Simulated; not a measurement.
**HoBiO3: competing structures**

These are results of DFT PBE, scalar-relativistic, plane waves, PAW, and for the lanthanide a 4f-in-core norm-conserving potential, not measurements. Settings: cutoff 690 eV, Γ-centred meshes spaced at most about 0.3 Å⁻¹, and about 0.25 Å⁻¹ or finer for metals (2π included), Gaussian smearing. No spin polarisation.

Energies over the elements count from the elements' standard structures at the same level (O₂ as a molecule), with no fitted energy shifts.

These are static total energies at zero pressure. The comparison covers the computed candidates alone. These runs have no spin–orbit coupling, which can matter for Bi. Kohn–Sham gaps at this level usually fall short of measured ones. The missing spin–orbit coupling can work the other way here.

Invented guesses were relaxed alike, and ends that match in structure were merged. ΔE counts from the first row. Coordination counts O atoms around Bi and Ho (those within 1.25 times the shortest such distance or 1.15 times the sum of covalent radii, 1.27 where that leaves under three; a plus sign parts nearer from farther groups; the shortest distance is added where it exceeds 1.18 times the sum of covalent radii). The ends were matched against large subsets of the Crystallography Open Database and the Materials Project, so a missing match doesn't prove that a structure is unreported.

| # | reached from | type and space group | atoms | Å³/atom | coordination | ΔE (meV/atom) | gap on mesh (eV) | in databases |
| --- | --- | --- | --- | --- | --- | --- | --- | --- |
| 1 | GaNi3As type (P-6m2) | P-6m2 (No. 187) | 5 | 14.9 | Ho 3+6, Bi 6 | 0 | 0.77 | no match |
| 2 | random cell | cubic perovskite, Pm-3m (No. 221) | 5 | 16.0 | Ho 6, Bi 12 from 3.0 Å | 254 | 0.00 | no match |
| 3 | YbBRh3 type (Pm-3m) | cubic perovskite, Pm-3m (No. 221) | 5 | 17.0 | Ho 12 from 3.1 Å, Bi 6 | 826 | 0.00 | no match |

The lowest: Space group P-6m2 (No. 187), hexagonal, a = 3.620 Å, c = 6.558 Å. Ho has 3 O at 2.09 Å and 6 O at 2.85 Å; around Bi lie 6 O at 2.48 Å; around O on a site of symmetry 3m lie 3 Bi at 2.48 Å, 4 O at 2.69–2.85 Å and 3 Ho at 2.85 Å; around O on a site of symmetry -6m2 lie 3 Ho at 2.09 Å and 6 O at 2.85 Å. Its energy over the elements is −2.035 eV/atom. A negative formation energy is needed for stability but isn't enough: competing phases decide. An observed structure of this formula, if there is one, may be missing.

```xyz
5
Lattice="3.6195 0.0000 0.0000 -1.8098 3.1346 0.0000 0.0000 0.0000 6.5578" Properties=species:S:1:pos:R:3 pbc="T T T"
Ho    0.0000    0.0000    3.2789
Bi    0.0000    2.0897    0.0000
O     1.8098    1.0449    5.2138
O     1.8098    1.0449    1.3440
O     0.0000    2.0897    3.2789
```

The second: Space group Pm-3m (No. 221), cubic, a = 4.307 Å. Ho is surrounded by 6 O at 2.15 Å and 8 Bi at 3.73 Å; Bi is surrounded by 12 O at 3.05 Å and 8 Ho at 3.73 Å; O has 2 Ho at 2.15 Å, 4 Bi at 3.05 Å and 8 O at 3.05 Å. Counting O atoms around Bi and Ho, the first has Ho 3+6, Bi 6 and the second has Ho 6, Bi 12 from 3.0 Å. Cells relaxed within their symmetry can be saddle points. Some candidate types were left out of the draw beforehand, so a known form may be missing.

The lanthanide is trivalent by construction, without f bands, f moments or other valences. The reference runs of the other elements, and any phases without the lanthanide, used 420 eV, which shifts energies against them by under 10 meV/atom. The lanthanide's reference is the lowest of its hcp, dhcp and fcc cells.
